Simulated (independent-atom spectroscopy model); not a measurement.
**Na₃ScF₆: calculated X-ray and electron spectroscopy data**

Density 2.961 g/cm³ (from a DFT-relaxed cell); formula mass 228 g/mol; mass fractions Na 30.3 %, Sc 19.7 %, F 50.0 %.

**Electron mean free paths.** Calculated: TPP-2M for λ, Dirac partial waves of free atoms for elastic scattering, and the effective attenuation length L = λ(1 − 0.738 ω), ω being the single-scattering albedo. The TPP-2M gap parameter is set to 0, which shortens the paths if the solid is an insulator. Both formulas are extrapolated above 2 keV.

TPP-2M valence count per formula unit: 48; free-electron plasmon energy 22.7 eV.

```csv
energy (eV),inelastic λ (nm),elastic (nm),transport (nm),albedo,attenuation length (nm)
100,0.563,0.390,0.700,0.446,0.378
700,1.73,1.29,7.87,0.180,1.50
1200,2.61,1.88,17.9,0.127,2.36
2290,4.37,3.07,50.3,0.080,4.11
3000,5.44,3.81,78.6,0.065,5.18
4430,7.52,5.28,152,0.047,7.26
5000,8.33,5.84,187,0.043,8.06
8000,12.4,8.81,423,0.028,12.1
```

**Core-loss edges.** Simulated for a thin specimen: atoms × partial cross section (first Born approximation, Dirac-Hartree-Slater continuum), single scattering, no white lines or giant resonances. Listed are K, p, d and f edges from 35 to 3200 eV; where a pair is split by more than 0.35 of the window only the lower edge is given, and overlap of windows is ignored.

Conditions: 200 keV beam, collection semi-angle 20 mrad, window 100 eV.

```csv
edge (eV),assignment,relative intensity,cross section (b)
399,"Sc L2,3",100.0,10500
685,F K,58.9,1030
1071,Na K,10.7,373
```

**Photoelectron survey.** Peak areas are calculated for a homogeneous solid (computed cross sections, dipole angular factors, TPP-2M paths, tabulated binding energies of the elements, no chemical shifts). The TPP-2M gap parameter is set to 0, which shortens the paths if the solid is an insulator. Listed are full shells bound by more than 14 eV, with kinetic energy above 150 eV and area above 1 % of the strongest (a doublet is listed only if both partners pass the cuts on binding and kinetic energy, and then whole if its stronger partner passes 1 %); Auger lines and the 2s levels of N, O and F are left out, and shallow levels are bands in real solids.

Conditions: photon energy 1486.7 eV, 90° between source and analyser.

Peaks as binding energy (eV) (assignment, relative intensity): 28.3 (Sc 3p, 3.4), 30.5 (Na 2p, 2.8), 51.1 (Sc 3s, 2.4), 63.5 (Na 2s, 7.4), 398.7 (Sc 2p3/2, 17.6), 403.6 (Sc 2p1/2, 9.0), 498.0 (Sc 2s, 13.0), 685.4 (F 1s, 100.0), 1070.8 (Na 1s, 61.3).

**X-ray optical constants.** With n = 1 − δ + iβ, δ and β are computed by summing Henke factors over the formula unit; they are rough near edges. The attenuation length counts photoabsorption alone, and no critical angle is given where β exceeds 0.3 δ.

```
hν (eV)          δ          β  attenuation length (μm)  critical angle (°)
   70.9  5.045e-02  5.809e-02                   0.0240                   –
  91.84  3.914e-02  3.247e-02                   0.0331                   –
  392.4  2.248e-03  3.650e-04                    0.689                3.84
  929.7  6.003e-04  1.578e-04                    0.672                1.99
 1253.6  3.611e-04  8.905e-05                    0.884                1.54
 1486.7  2.661e-04  4.818e-05                     1.38                1.32
   2840  7.360e-05  4.357e-06                     7.97               0.695
 6930.3  1.227e-05  3.391e-07                     42.0               0.284
12398.4  3.817e-06  3.570e-08                      223               0.158
  26600  8.248e-07  1.694e-09                     2190              0.0736
```

The total electron density is 0.845 per Å³.
